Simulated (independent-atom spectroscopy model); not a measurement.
## Microprobe k-ratios of BaAg₂As₂

Material: BaAg₂As₂, density 7.256 g/cm³ (from a cell in the Crystallography Open Database). k-ratios are calculated against notional pure-element standards by Monte Carlo with 8000 tracks; absorption is included, secondary fluorescence is not, and H to Be give no line.

Beam 10 keV at normal incidence, take-off angle 40°.

```csv
line,mass share (%),k-ratio,k / mass fraction,escaping fraction,mean depth (nm)
Ba Lα,27.3,0.243,0.89,0.94,90
Ag Lα,42.9,0.418,0.97,0.91,110
As Lα,29.8,0.231,0.78,0.62,130
```

Run: 0.43 s of CPU time on 1 thread of Intel(R) Xeon(R) Processor @ 2.60GHz (shared host), peak memory 0.87 GiB. The time includes the standards where they had not yet been cached.
